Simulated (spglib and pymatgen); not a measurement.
Space group I-42d (No. 122); a = 5.442 Å, b = 5.442 Å, c = 10.730 Å, α = 90.00°, β = 90.00°, γ = 90.00°

| atom | site | symmetry | x | y | z |
|---|---|---|---|---|---|
| Zn | 4a | -4.. | 0.0000 | 0.0000 | 0.0000 |
| Ge | 4b | -4.. | 0.0000 | 0.0000 | 0.5000 |
| P | 8d | .2. | 0.2546 | 0.2500 | 0.1250 |

Problem. List all atoms of the conventional cell.

Solution. 16 atoms, in fractional coordinates:

| atom | x | y | z |
|---|---|---|---|
| Zn | 0.0000 | 0.0000 | 0.0000 |
| Zn | 0.0000 | 0.5000 | 0.2500 |
| Zn | 0.5000 | 0.0000 | 0.7500 |
| Zn | 0.5000 | 0.5000 | 0.5000 |
| Ge | 0.0000 | 0.0000 | 0.5000 |
| Ge | 0.0000 | 0.5000 | 0.7500 |
| Ge | 0.5000 | 0.0000 | 0.2500 |
| Ge | 0.5000 | 0.5000 | 0.0000 |
| P | 0.2454 | 0.2500 | 0.6250 |
| P | 0.2500 | 0.7454 | 0.8750 |
| P | 0.2500 | 0.7546 | 0.3750 |
| P | 0.2546 | 0.2500 | 0.1250 |
| P | 0.7454 | 0.7500 | 0.1250 |
| P | 0.7500 | 0.2454 | 0.3750 |
| P | 0.7500 | 0.2546 | 0.8750 |
| P | 0.7546 | 0.7500 | 0.6250 |

Structure: Materials Project mp-4524, relaxed with DFT. Analysis: spglib and pymatgen, 0.01 Å.
